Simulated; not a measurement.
# MnAu, a known structure type with other elements, at an estimated volume

```xyz
2
Lattice="3.1193 0.0000 0.0000 0.0000 3.1193 0.0000 0.0000 0.0000 3.1193" Properties=species:S:1:pos:R:3 pbc="T T T"
Au    1.5596    1.5596    1.5596
Mn    0.0000    0.0000    0.0000
```

Level: r2SCAN, no spin polarisation; 500 eV; 8×8×8 Γ-centred mesh; cold occupations (width 0.0103 eV); the program, fixed geometry.

**Question.** How is the charge shared?

**Answer.** Bader charges in e: Mn +0.73, Au -0.73. In the mean Mn gives up most and Au takes most.

**Question.** Is the cell too large or too small?

**Answer.** The pressure is -13.0 GPa (compression positive), so with the atoms held at these fractions the cell would first shrink.

**Question.** Is it stable against the elements?

**Answer.** 0.96 eV an atom against the elements' usual phases (free molecules for gases, crystals otherwise, with no correction for O₂ or N₂), so at this geometry it isn't bound against them. Relaxing would lower it.

**Question.** What do density and ELF say about some of the short contacts?

**Answer.** Au–Mn at 2.70 Å: least valence density 0.29 e/Å³ and ELF 0.24 there. Au–Au at 3.12 Å: least valence density 0.21 e/Å³ and ELF 0.18 there. Mn–Mn at 3.12 Å: least valence density 0.18 e/Å³ and ELF 0.29 there. These are pseudo-fields; inside the PAW spheres they differ from the all-electron ones.

**Question.** Metal or insulator?

**Answer.** It is a metal, with about 4.2 states/eV a cell as the mean within 0.25 eV of the Fermi level, mostly Mn d (88 %).

Origin: a known structure type with other elements, at an estimated volume, so it need not be a known compound. Caveats: no spin polarisation, so a magnetic state may lie lower.

It took 17 s on 1 thread of Arm Neoverse V1 (shared host), peak memory 0.38 GiB, starting from a saved density. The time holds forces, stress, Bader, DOS, bands, ELF.
